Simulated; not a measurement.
## Mg2CrIn3S8: field gradients at two levels of theory

Cell: a computed structure from the Materials Project (it need not be an observed phase), its atoms then relaxed with PBE in this cell.

Space group R-3m:H (No. 166); a = 7.5979, c = 18.4954 Å, γ = 120.00°.

| site | Wyckoff | site symmetry | x | y | z |
| --- | --- | --- | --- | --- | --- |
| Mg | 6c | 3m | 0.0000 | 0.0000 | 0.8745 |
| Cr | 3b | -3m | 0.0000 | 0.0000 | 0.5000 |
| In | 9e | .2/m | 0.1667 | 0.8333 | 0.3333 |
| S7 | 18h | .m | 0.1510 | 0.8490 | 0.5791 |
| S9 | 6c | 3m | 0.0000 | 0.0000 | 0.2575 |

One atom of each set is listed; the run and its k-mesh use a cell of 14 atoms with edges of 7.57, 7.57, 7.57 Å.

First run. The numbers come from a DFT calculation (PBE, plane waves and PAW, scalar-relativistic, collinear spin, 420 eV cutoff, Γ-centred 5×5×5 k-points, Fermi–Dirac smearing 0.02 eV). Start moments as typed (μB): 3 on each Cr, none on the rest.

| site | V_zz (10²¹ V/m²) | η | m (μB) |
| --- | --- | --- | --- |
| Mg | 0.18 | 0.00 | 0.00 |
| Cr | -0.50 | 0.00 | 2.71 |
| In | 2.77 | 0.63 | 0.01 |
| S7 | 1.62 | 0.09 | -0.03 |
| S9 | -0.62 | 0.00 | 0.03 |

Second run. The same atoms and settings, except that the functional is r2SCAN and the cutoff is 500 eV.

(1) Given the first result, estimate the second.

## Answers

(1) 

```tsv
site	V_zz	η	change of V_zz	m (μB)
Mg	0.17	0.00	-0.01	0.00
Cr	-0.36	0.00	+0.14	2.81
In	2.78	0.59	+0.01	0.01
S7	1.60	0.07	-0.02	-0.03
S9	-0.78	0.00	-0.16	0.02
```

The largest change of V_zz is on S9, from -0.62 to -0.78. In per cent, |V_zz| changes by 0 on In, -1 to +25 on S (all sites that start above 0.5).

All moments are parallel here, as the start or the cell imposes; many such compounds order antiparallel, where fields and spin densities carried over to other atoms largely cancel. The magnetic order is the one that the run reached from its start moments, not necessarily the measured one.
For the first run: Without spin–orbit coupling (the program notes it for In) the gradients can shift by some per cent, and by up to a factor of two, as the program warns.
For the second run: The program didn't check the stability of this electronic state in full, so a lower one may lie near. Without spin–orbit coupling (the program notes it for In) the gradients can shift by some per cent, and by up to a factor of two, as the program warns.

Of two timed runs behind this (inputs of 14 atoms), the shorter took 3.8 min of wall time and the longer 4.9 min, on one thread of Arm Neoverse V1. Launch command: `dft run input.yaml --threads 1 --pin off --max-ram 3072MiB --backend cpu --events-out ev --progress --plain --runs-dir out`. The hosts were shared with other jobs. The program was a development build.
